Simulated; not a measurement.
Phonons of hypothetical Ga2O3 (space group R-3m) at Γ, L = (0.5, 0.0, 0.0), F = (0.5, 0.5, 0.0), T = (0.5, 0.5, 0.5).

hypothetical Ga$_{2}$O$_{3}$ (space group R-3m)

```
Ga2O3
1.0
    1.49404     0.86258     7.61740
   -1.49404     0.86258     7.61740
    0.00000    -1.72517     7.61740
Ga O
2 3
Direct
  0.39440   0.39440   0.39440
  0.60560   0.60560   0.60560
  0.00000   0.00000   0.00000
  0.24000   0.24000   0.24000
  0.76000   0.76000   0.76000
```

These are PBEsol (plane waves to 420 eV, PAW, scalar-relativistic) values and carry that method's errors. Harmonic phonons by density-functional perturbation theory on a 10×10×10 k mesh, in cm⁻¹; i marks imaginary ones, q is in fractions of the reciprocal vectors of the cell shown, and the three acoustic modes at Γ are left out. The non-analytic (LO-TO) term is not included, so polar modes at Γ have their transverse values. The program warned that its band solver left a few bands short of their tolerance. Ga2O3 was placed on the given prototype; in this space group it isn't among the measured cells at hand, so it is a hypothetical phase, unless it forms under other conditions; the measured ambient cells at hand have space group No. 12 or 33 or 167. Ga2O3 was relaxed with its symmetry unable to fall.

| q | wavenumbers (cm⁻¹) |
|---|---|
| Γ | 81i (×2), 67 (×2), 203, 440, 530, 535, 538 (×2), 540 (×2) |
| L = (0.5, 0.0, 0.0) | 114i, 98, 100, 125, 149, 236, 319, 343, 428, 483, 491, 574, 576, 657, 662 |
| F = (0.5, 0.5, 0.0) | 113i, 90, 107, 124, 149, 236, 319, 344, 431, 478, 493, 573, 577, 658, 661 |
| T = (0.5, 0.5, 0.5) | 81i (×2), 5 (×2), 10, 67 (×2), 202, 520, 529, 539 (×2), 540 (×2), 564 |

The structure is unstable at this level: the lowest mode is 114i cm⁻¹ at L = (0.5, 0.0, 0.0).

Highest mode: 662 cm⁻¹ at L = (0.5, 0.0, 0.0).
